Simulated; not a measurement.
Input:

Input:
```yaml
crystal:
  lattice:
    - [6.4294381421, 1.9040332655, 0.0]
    - [-6.4294381421, 1.9040332655, 0.0]
    - [-2.9351241376, 0.0, 11.2287446593]
  atoms:
    - { symbol: Y, position: [0.8883041737, 0.1116958263, 0.5785770554] }
    - { symbol: Y, position: [0.1116958263, 0.8883041737, 0.4214229446] }
    - { symbol: Y, position: [0.6996668804, 0.3003331196, 0.8123883692] }
    - { symbol: Y, position: [0.3003331196, 0.6996668804, 0.1876116308] }
    - { symbol: Y, position: [0.0, 0.0, 0.0] }
    - { symbol: S, position: [0.7407531415, 0.2592468585, 0.3531142397] }
    - { symbol: S, position: [0.2592468585, 0.7407531415, 0.6468857603] }
    - { symbol: S, position: [0.0417619748, 0.9582380252, 0.7852007362] }
    - { symbol: S, position: [0.9582380252, 0.0417619748, 0.2147992638] }
    - { symbol: S, position: [0.3411926296, 0.6588073704, 0.9483563479] }
    - { symbol: S, position: [0.6588073704, 0.3411926296, 0.0516436521] }
    - { symbol: S, position: [0.5, 0.5, 0.5] }
kpoints:
  mp_grid: { grid: [11, 11, 4] }
hamiltonian:
  xc: r2scan
  pseudopotentials: { kind: paw }
scf:
  occupations: { method: gaussian, width: 0.05 }
relax:
  f_tol: 0.01
  max_steps: 60
  cell: { stress_tol: 0.008 }
output: { eigenvalues: true }
```

Output (shortened):

```
Pseudopotential: Y, paw, valence charge 11
Pseudopotential: S, paw, valence charge 6
Functional definition: r2SCAN
Crystal: 12 atoms, lattice volume = 274.922 Å³
Basis set: ecut = 500 eV, 6945 PW (Γ), exchange–correlation on 200×200×360 points (64 copies of the dense FFT grid, shifted against one another)
Bands: 61, of which v1, the nominal top of the filled ones, is band 49 counted from 1 (48 counted from 0)
Symmetry: 4 space group operations
Space group: C2/m (ITA 12), of the structure as read, at distance tolerance 6.5e-5 Å
k-points: 138 of 484
SCF 1 converged in 9 iterations: F = -25668.194357 eV  dr2 = 1.70e-8
relax step   1: F+E_penalty+E_count = -25668.19435704 eV  Δ(F+E_penalty+E_count) = +0.000e0 eV  max|allowed force component| = 9.335e-3 eV/Å  Δτ_max = 0.0000 Å  P = -0.012 GPa  Ω = 274.922 Å³  (9 SCF iters, dr2 threshold 1.00e-7 eV, accepted)
Crystal: 12 atoms, lattice volume = 274.852 Å³
Basis set: ecut = 500 eV, 6941 PW (Γ), exchange–correlation on 200×200×360 points (64 copies of the dense FFT grid, shifted against one another)
the search or the solves at the SCF's close seem to have found levels that the self-consistency loop had missed (the run counts 1) …
SCF 2 converged in 7 iterations: F = -25668.194234 eV  dr2 = 1.91e-9
relax step   2: F+E_penalty+E_count = -25668.19423415 eV  Δ(F+E_penalty+E_count) = +1.229e-4 eV  max|allowed force component| = 1.591e-2 eV/Å  Δτ_max = 0.0046 Å  P = +0.024 GPa  Ω = 274.852 Å³  energy of the carried Pulay correction = +1.454e-5 eV  (7 SCF …
Crystal: 12 atoms, lattice volume = 274.902 Å³
Basis set: ecut = 500 eV, 6943 PW (Γ), exchange–correlation on 200×200×360 points (64 copies of the dense FFT grid, shifted against one another)
SCF 3 converged in 10 iterations: F = -25668.194445 eV  dr2 = 1.05e-12
relax step   3: F+E_penalty+E_count = -25668.19444478 eV  Δ(F+E_penalty+E_count) = -8.774e-5 eV  max|allowed force component| = 1.706e-3 eV/Å  Δτ_max = 0.0013 Å  P = -0.001 GPa  Ω = 274.902 Å³  energy of the carried Pulay correction = +4.073e-6 eV  (10 SCF iters, accepted)
Crystal: 12 atoms, lattice volume = 274.902 Å³
SCF 4 converged in 4 iterations: F = -25668.194441 eV  dr2 = 1.16e-12
relax step   4: F+E_penalty+E_count = -25668.19444121 eV  Δ(F+E_penalty+E_count) = +3.566e-6 eV  max|allowed force component| = 1.705e-3 eV/Å  Δτ_max = 0.0000 Å  P = -0.001 GPa  Ω = 274.902 Å³  stress off target by 2.10e-3 GPa  SCF on the basis re-selected at …
SCF converged after 4 iterations
Stability not checked: this state was not tested for a lower state beside it, because too few of the mixer's solves of this state at the end of the SCF gave a …
Free energy (F): -25668.194441 eV
Harris-Foulkes:  -25668.194441 eV  (|F-HF|=0.00e0)
Internal energy: -25668.192297 eV  (E = F + TS)
E sigma→0 (E₀):  -25668.193369 eV
Entropy (-TS):   -0.002144 eV (-0.179 meV/atom)
Fermi energy:    9.982865 eV
--- Per-component energies (eV) ---
  E_band       = -613.856666
  E_kinetic    = 2279.099711
  E_local      = -3799.274419  (includes V_loc(G=0)·N_el)
  E_nonlocal   = 442.715672
  E_hartree    = 1220.640590
  E_xc         = -1494.262230
  E_vxc        = -1786.164358  (∫ρ·V_xc dr)
  E_paw        = -18474.130229  (= ΣΔE_a)
  E_vpaw       = -282.453084  (= ΣTr[D̂ρ^β])
  E_aug_tail   = 0.000023  (compensation charges beyond the density's cutoff)
  E_vtau       = 90.938604  (kinetic-family band-sum trace: ∫τ·v_τ [+ j·A + Jᵃ·Aᵃ] dr)
  E_ewald      = -5841.443281
  E_core_change = -1.538135  (= ΣΔE_core)
  E_smearing   = -0.002144  (= −TS)
  E_closure    = 0.000000  (closes the sum)
  Σ components = -25668.194441   (vs F -25668.194441, Δ=0.00e0)
--- Forces (eV/Å), atoms counted from 1 ---
  atom   1  Y     -0.00164505     0.00000000    -0.00055874
  atom   2  Y      0.00164505     0.00000000     0.00055874
  atom   3  Y     -0.00114681     0.00000000     0.00170498
  atom   4  Y      0.00114681     0.00000000    -0.00170498
  atom   5  Y      0.00000000     0.00000000     0.00000000
  atom   6  S     -0.00107951     0.00000000    -0.00033802
  atom   7  S      0.00107951     0.00000000     0.00033802
  atom   8  S      0.00034714     0.00000000    -0.00068055
  atom   9  S     -0.00034714     0.00000000     0.00068055
  atom  10  S      0.00026308     0.00000000    -0.00009303
  atom  11  S     -0.00026308     0.00000000     0.00009303
  atom  12  S      0.00000000     0.00000000     0.00000000
  max |Σ_I F_I| component: 3.25e-19 eV/Å
--- Stress (GPa, compression-positive) ---
       -0.001130       0.000000       0.001029
        0.000000      -0.000033       0.000000
        0.001029       0.000000      -0.001015
  P = ⅓ Tr σ = -0.0007 GPa (-0.007 kbar)
--- Band table (eV; the first three rows and the last of 138) ---
  k-point 0: bands = ["-35.6796", "-35.6787", "-35.2425", "-35.2297", "-35.1278", "-15.0664", "-15.0377", "-15.0318", "-15.0174", "-14.8690", "-14.8656", "-14.7493", "-14.6581", "-14.6387", "-14.5555", "-14.5445", "-14.5315", "-14.5110", "-14.5083", …
  k-point 1: bands = ["-35.6796", "-35.6787", "-35.2425", "-35.2297", "-35.1278", "-15.0670", "-15.0384", "-15.0314", "-15.0162", "-14.8690", "-14.8656", "-14.7494", "-14.6597", "-14.6365", "-14.5552", "-14.5448", "-14.5321", "-14.5110", "-14.5083", …
  k-point 2: bands = ["-35.6796", "-35.6787", "-35.2425", "-35.2297", "-35.1278", "-15.0676", "-15.0393", "-15.0309", "-15.0152", "-14.8690", "-14.8657", "-14.7496", "-14.6609", "-14.6346", "-14.5549", "-14.5452", "-14.5327", "-14.5110", "-14.5083", …
  k-point 137: bands = ["-35.6796", "-35.6787", "-35.2373", "-35.2349", "-35.1278", "-15.0762", "-15.0320", "-15.0249", "-15.0239", "-14.8695", "-14.8657", "-14.7238", "-14.6968", "-14.6105", "-14.5690", "-14.5526", "-14.5278", "-14.5250", "-14.4913", …
--- Relaxed structure (3 steps of the walk, 2 accepted, 1 SCFs on fresh bases) ---
  F+E_penalty+E_count = -25668.19444121 eV   max|allowed force component| = 1.705e-3 eV/Å   (the final SCF, on the basis selected at the relaxed cell)
  cell:  # Å, volume = 274.9019 Å³
    - [6.426794586131333, 1.9049301300118018, 8.95202397961498e-5]
    - [-6.426794586131333, 1.9049301300118018, -8.952023979614942e-5]
    - [-2.933760975741446, 1.1765726004679919e-18, 11.227233379876756]
  atoms:
    - { symbol: Y, position: [0.8883060865193274, 0.11169391348067256, 0.5786866590051201] }
    - { symbol: Y, position: [0.11169391348067248, 0.8883060865193275, 0.4213133409948802] }
    - { symbol: Y, position: [0.6996602499987551, 0.3003397500012447, 0.8124378361785136] }
    - { symbol: Y, position: [0.3003397500012447, 0.6996602499987552, 0.1875621638214866] }
    - { symbol: Y, position: [0.0, 0.0, 0.0] }
    - { symbol: S, position: [0.7406878745566928, 0.25931212544330723, 0.3531775585514792] }
    - { symbol: S, position: [0.2593121254433072, 0.7406878745566929, 0.6468224414485209] }
    - { symbol: S, position: [0.04184900520781476, 0.9581509947921851, 0.7852185748696222] }
    - { symbol: S, position: [0.9581509947921851, 0.041849005207814774, 0.21478142513037776] }
    - { symbol: S, position: [0.34118216470152873, 0.6588178352984713, 0.9484505390292339] }
    - { symbol: S, position: [0.6588178352984712, 0.3411821647015288, 0.051549460970766146] }
    - { symbol: S, position: [0.49999999999999994, 0.49999999999999994, 0.5] }
```

Cost: about 23 core-minutes (a rough figure) on shared cores.

The first step of the workflow began from a Materials Project structure, measured or hypothetical; the Crystallography Open Database copy checked does not list it. Its standing as an ambient phase is unchecked. The r²SCAN relaxation kept the symmetry of its start; whether a distortion lowers the energy is not shown. The run is not spin-polarised. Scalar-relativistic: spin–orbit coupling is off unless named, which matters more the heavier the elements.

Potentials: the later of the program's two PAW sets.

The program is a plane-wave DFT code.
